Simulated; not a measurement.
**How much energy warms a nanoscale cell?**

Candidates compared on computed values. The energy that a pulse needs to warm a small volume, and the thermal time constant, scale with heat capacity per volume.

The reference row is α-quartz SiO2. A cube of 10 nm edge is warmed by 100 K from 300 K, with the heat capacity held at its 300 K value. All rows have a gap.

Data:

Methods, by column: C_V, highest phonon, zero-point energy, vibrational entropy: LDA, harmonic phonons over the whole zone; volume per atom: LDA, relaxed cell.

Model: share of the Dulong–Petit value = C_V/24.94; C per volume = C_V/(0.6022 V); energy = C per volume × edge³ × ΔT, with 1 nm³ = 10⁻²¹ cm³.

```tsv
crystal	C_V at 300 K (J/(K·mol of atoms))	V (Å³/atom)	highest phonon (cm⁻¹)	zero-point energy (meV/atom)	vibrational entropy at 300 K (J/(K·mol of atoms))	share of 3R (%)	C per volume (J/(K·cm³))	energy (fJ)
PI2 (P-1, aP6)	23.5	32.18	443	25	45.8	94	1.213	0.12
CdI2 (P-3m1, hP15)	24.6	33.31	150	15	51.4	99	1.226	0.12
MgI2 (CdI2 type)	24.1	32.09	295	22	43.8	97	1.247	0.12
NaI (rock salt)	24.4	30.66	181	18	47.5	98	1.322	0.13
CuI (P-3m1, hP4)	24.3	24.39	185	19	45.9	97	1.654	0.17
α-quartz SiO2, reference	14.9	12.23	1233	104	14.3	60	2.023	0.20
```

Whether these are the forms stable at ambient conditions was not checked: PI2 (P-1, aP6); CdI2 (P-3m1, hP15). No claim is made that these are known or stable phases: CuI (P-3m1, hP4). Spin–orbit coupling is left out unless named. LDA has no dispersion term, so the spacing of layers, chains or molecules in PI2 (P-1, aP6; built of P2I4 molecules), CdI2 (P-3m1, hP15), MgI2, CuI (P-3m1, hP4) can be off by several percent.

Worked example:

Worked for CdI2 (P-3m1, hP15):

1. share of 3R: 100 × 24.6/24.94 = 99 %
2. heat capacity per volume: 24.6/(0.6022 × 33.31) = 1.226 J/(K·cm³)
3. energy: 1.226 × 10³ × 100 × 10⁻⁶ = 0.12 fJ

For α-quartz SiO2, step by step:

- share of 3R: 100 × 14.9/24.94 = 60 %
- heat capacity per volume: 14.9/(0.6022 × 12.23) = 2.023 J/(K·cm³)
- energy: 2.023 × 10³ × 100 × 10⁻⁶ = 0.20 fJ

Result:

Ranking by heat capacity per volume, lowest first: PI2 (P-1, aP6) (1.213 ± 0.065) ≈ CdI2 (P-3m1, hP15) (1.226 ± 0.066) ≈ MgI2 (1.247 ± 0.067) ≈ NaI (1.322 ± 0.071), CuI (P-3m1, hP4) (1.654 ± 0.089), α-quartz SiO2 (2.023 ± 0.11). The ± follows from allowances picked for this note (C_V 2 %, volume per atom 4 %, 3 % for the model), carried to first order and added in quadrature; ≈ joins neighbours closer than their two ± added in quadrature. On this figure 5 of 5 candidates do clearly better than the reference.

Share of 3R falls with zero-point energy in these rows (rank correlation −0.99 over 6 rows). The usual reason: stiff, high-frequency modes are frozen out at room temperature. Heat capacity per volume falls with volume per atom in these rows (rank correlation −0.94 over 6 rows). The usual reason: near the classical limit every atom holds 3k_B, so the number of atoms per volume decides.

Caveats:

Constant-volume harmonic values; C_P is higher, by little in stiff crystals and by several percent in soft ones. Where several phases of a formula are at hand, those over 0.1 eV/atom above the lowest were not drawn (by r²SCAN where it compared them, else by the largest value; a layered or molecular lowest phase counts only with a dispersion term); other phases could lie lower still. Rows were sampled with a lean to familiar crystals, related or not, whatever their agreement with measurement; tables with many equal figures were not kept. Limits of the draw: crystals with a gap; no unfamiliar magnets, and cubic perovskites only if shown or known to be stable. As a rule kept out of such tables: 4f compounds, open-shell compounds run without a Hubbard term, cells found unstable in the tests at hand, cells close to a higher symmetry, and runs set to a pressure or over 12 % in volume from the crystal's fullest run.
